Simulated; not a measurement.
Each is relaxed and computed with r²SCAN in a plane-wave PAW code. Which is the only metal?
A. MgS, P4_2/mmc (Mg on 2c, S on 2e)
B. Ca2H6Os, Fm-3m (Ca on 8c, H on 24e, Os on 4a)
C. ZrH, P4_2/mmc (Zr on 2d, H on 2f)
D. Li2H6Pt, Fm-3m (Li on 8c, H on 24e, Pt on 4a)

C, ZrH, P4_2/mmc (Zr on 2d, H on 2f). ZrH: metal; Ca2H6Os: gap 3.10 eV; MgS: gap 1.68 eV (direct); Li2H6Pt: gap 3.33 eV (indirect). Constructed cells (a structure type filled with these elements, in neither database checked): MgS, P4_2/mmc (Mg on 2c, S on 2e). Standing as an ambient phase not checked: ZrH, P4_2/mmc (Zr on 2d, H on 2f); Ca2H6Os, Fm-3m (Ca on 8c, H on 24e, Os on 4a); Li2H6Pt, Fm-3m (Li on 8c, H on 24e, Pt on 4a). Unstable at this level: MgS, P4_2/mmc (Mg on 2c, S on 2e). All cells were relaxed under the symmetry of their starts (and spin orders); stability against distortions was not tested throughout. Rows with no word on spin ran without spin polarisation. Spin–orbit coupling is left out wherever it is not named.

Potentials: the later of the program's two PAW sets.
